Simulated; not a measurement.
Input:

Input:
```yaml
crystal:
  lattice:
    - [0.0, 2.4478853195, 2.4478853195]
    - [2.4478853195, 0.0, 2.4478853195]
    - [2.4478853195, 2.4478853195, 0.0]
  atoms:
    - { symbol: Y, position: [0.5, 0.5, 0.5] }
    - { symbol: N, position: [0.0, 0.0, 0.0] }
kpoints:
  mp_grid: { grid: [10, 10, 10] }
  band_path:
    path:
      - [[0.0, 0.0, 0.0], [0.5, 0.0, 0.5], [0.625, 0.25, 0.625]]  # Γ-X-U
      - [[0.375, 0.375, 0.75], [0.0, 0.0, 0.0], [0.5, 0.5, 0.5], [0.5, 0.25, 0.75], [0.5, 0.0, 0.5]]  # K-Γ-L-W-X
      - [VBM, CBM]
    npoints: 18
hamiltonian:
  xc: r2scan
  pseudopotentials: { kind: paw }
scf:
  n_extra_bands: 8
  convergence: { dr2_threshold: 0.0000000001 }
  occupations: { method: fixed }
checkpoint: { write: static.run }
output:
  forces: true
  stress: true
  eigenvalues: true
  cutoff_correction: 700 eV
  dos:
    e_range: [-15.0, 12.0]
    de: 0.05
    nscf_kmesh: { grid: [15, 15, 15] }
    projected: { site_lists: { cell: [N, Y] } }
```

Output (shortened):

```
Pseudopotential: Y, paw, valence charge 11
Pseudopotential: N, paw, valence charge 5
Functional definition: r2SCAN
Crystal: 2 atoms, lattice volume = 29.336 Å³
Basis set: ecut = 500 eV, 725 PW (Γ), exchange–correlation on 108×108×108 points (64 copies of the dense FFT grid, shifted against one another)
Bands: 16, of which v1, the nominal top of the filled ones, is band 8 counted from 1 (7 counted from 0)
Symmetry: 48 space group operations
Space group: Fm-3m (ITA 225), of the structure as read, at distance tolerance 3.1e-5 Å
k-points: 47 of 1000
SCF iter   1: F=—  HF=-4248.423789 eV  |F-HF|=—  |Δ(HF+E_count)|=         —  Δρ=1.13e-2  dr2=5.39e-2  dr2_τ=8.94e-2  ethr=1.77e-3  ⟨swp⟩=4.0  Hψ=3337  notcnv=0  defer=236
preconditioner: auto → none
SCF iter   2: F=—  HF=-4248.481102 eV  |F-HF|=—  |Δ(HF+E_count)|=   5.73e-2  Δρ=1.00e-2  dr2=2.14e-2  dr2_τ=5.32e-3  ethr=3.37e-4  ⟨swp⟩=2.0  Hψ=1427  notcnv=0  defer=265
SCF iter   3: F=—  HF=-4248.476905 eV  |F-HF|=—  |Δ(HF+E_count)|=   4.20e-3  Δρ=3.31e-3  dr2=2.18e-3  dr2_τ=1.46e-4  ethr=1.34e-4  ⟨swp⟩=2.1  Hψ=884  notcnv=0  defer=261
SCF iter   4: F=—  HF=-4248.476750 eV  |F-HF|=—  |Δ(HF+E_count)|=   1.55e-4  Δρ=1.14e-3  dr2=4.18e-4  dr2_τ=4.16e-5  ethr=1.37e-5  ⟨swp⟩=2.5  Hψ=923  notcnv=0  defer=274
SCF iter   5: F=—  HF=-4248.476674 eV  |F-HF|=—  |Δ(HF+E_count)|=   7.60e-5  Δρ=3.87e-4  dr2=5.37e-5  dr2_τ=1.03e-6  ethr=2.61e-6  ⟨swp⟩=1.1  Hψ=666  notcnv=0  defer=138
SCF iter   6: F=—  HF=-4248.476663 eV  |F-HF|=—  |Δ(HF+E_count)|=   1.15e-5  Δρ=2.37e-5  dr2=1.83e-7  dr2_τ=1.71e-8  ethr=3.36e-7  ⟨swp⟩=2.0  Hψ=788  notcnv=0  defer=98
SCF iter   7: F=—  HF=-4248.476664 eV  |F-HF|=—  |Δ(HF+E_count)|=   8.38e-7  Δρ=4.72e-6  dr2=8.53e-9  dr2_τ=9.77e-10  ethr=1.15e-9  ⟨swp⟩=2.0  Hψ=813  notcnv=0  defer=98
SCF iter   8: F=—  HF=-4248.476664 eV  |F-HF|=—  |Δ(HF+E_count)|=  2.86e-10  Δρ=6.92e-7  dr2=1.59e-10  dr2_τ=3.99e-12  ethr=5.33e-11  ⟨swp⟩=2.1  Hψ=823  notcnv=0  defer=98
SCF iter   9: F=-4248.476664 eV  HF=-4248.476664 eV  |F-HF|=3.64e-12  |Δ(HF+E_count)|=  9.09e-12  Δρ=7.22e-8  dr2=1.57e-12  dr2_τ=7.82e-14  ethr=1.00e-12  ⟨swp⟩=9.0  Hψ=3235  notcnv=0
SCF 1 converged in 9 iterations: F = -4248.476664 eV  dr2 = 1.57e-12
NSCF: frozen V_eff on 16 k-points
NSCF: frozen V_eff on 16 k-points
NSCF: frozen V_eff on 14 k-points
NSCF: frozen V_eff on 5 k-points
NSCF: frozen V_eff on 5 k-points
NSCF: frozen V_eff on 5 k-points
NSCF: frozen V_eff on 5 k-points
NSCF: frozen V_eff on 5 k-points
NSCF: frozen V_eff on 3 k-points
NSCF: frozen V_eff on 129 k-points
NSCF: frozen V_eff on 120 k-points
SCF converged after 9 iterations
Free energy (F): -4248.476664 eV
Harris-Foulkes:  -4248.476664 eV  (|F-HF|=3.64e-12)
Internal energy: -4248.476664 eV  (E = F + TS)
E sigma→0 (E₀):  -4248.476664 eV
Estimated correction to a cutoff of 700 eV: -0.004264 eV
Fermi energy:    11.780761 eV
--- Per-component energies (eV) ---
  E_band       = -61.888691
  E_kinetic    = 437.588711
  E_local      = -605.894976  (includes V_loc(G=0)·N_el)
  E_nonlocal   = 93.928061
  E_hartree    = 186.970782
  E_xc         = -230.252561
  E_vxc        = -310.035203  (∫ρ·V_xc dr)
  E_paw        = -2969.930205  (= ΣΔE_a)
  E_vpaw       = -68.432303  (= ΣTr[D̂ρ^β])
  E_aug_tail   = 0.000019  (compensation charges beyond the density's cutoff)
  E_vtau       = 17.015448  (kinetic-family band-sum trace: ∫τ·v_τ [+ j·A + Jᵃ·Aᵃ] dr)
  E_ewald      = -1160.702976
  E_core_change = -0.183518  (= ΣΔE_core)
  E_smearing   =  0.000000  (= −TS)
  E_closure    = 0.000000  (closes the sum)
  Σ components = -4248.476664   (vs F -4248.476664, Δ=0.00e0)
  [band-id]    e_kinetic+e_local+e_nonlocal+2·e_hartree+e_vxc+e_vpaw+e_augmentation_tail+e_vtau = -61.888680   (vs E_band -61.888691, Δ=1.14e-5)
--- Forces (eV/Å), atoms counted from 1 ---
  atom   1  Y      0.00000000     0.00000000     0.00000000
  atom   2  N      0.00000000     0.00000000     0.00000000
  max |Σ_I F_I| component: 0.0 eV/Å
--- Stress (GPa, compression-positive) ---
       -0.002750       0.000000       0.000000
        0.000000      -0.002750       0.000000
        0.000000       0.000000      -0.002750
  P = ⅓ Tr σ = -0.0027 GPa (-0.027 kbar)
--- Band table (eV; the first three rows and the last of 47) ---
  k-point 0: bands = ["-30.4297", "-9.4167", "-9.4167", "-9.4167", "-1.8728", "11.7808", "11.7808", "11.7808", "15.3350", "15.3350", "15.3350", "16.6048", "17.3576", "17.3576", "23.3969", "35.8211"]
  k-point 1: bands = ["-30.4184", "-9.5425", "-9.4242", "-9.4242", "-1.7001", "11.1781", "11.4426", "11.4426", "15.4211", "15.5837", "15.5837", "17.1750", "17.8716", "17.8716", "24.0414", "33.8582"]
  k-point 2: bands = ["-30.3886", "-9.8518", "-9.4439", "-9.4439", "-1.2610", "9.9834", "10.7470", "10.7470", "15.6683", "16.2478", "16.2478", "18.4070", "19.1124", "19.1124", "25.5588", "31.5472"]
  k-point 46: bands = ["-30.2714", "-10.0763", "-9.9188", "-9.8249", "-1.0491", "9.7514", "10.2045", "10.3551", "15.2086", "17.2627", "19.5347", "20.1441", "21.0678", "24.9986", "25.1813", "26.8753"]
```

Cost: about 10 core-seconds (a rough figure) on shared cores.

The r²SCAN relaxation kept the symmetry of its start. The run is not spin-polarised. Spin–orbit coupling is left out wherever it is not named.

Potentials: the later of the program's two PAW sets.

The program is a plane-wave DFT code.
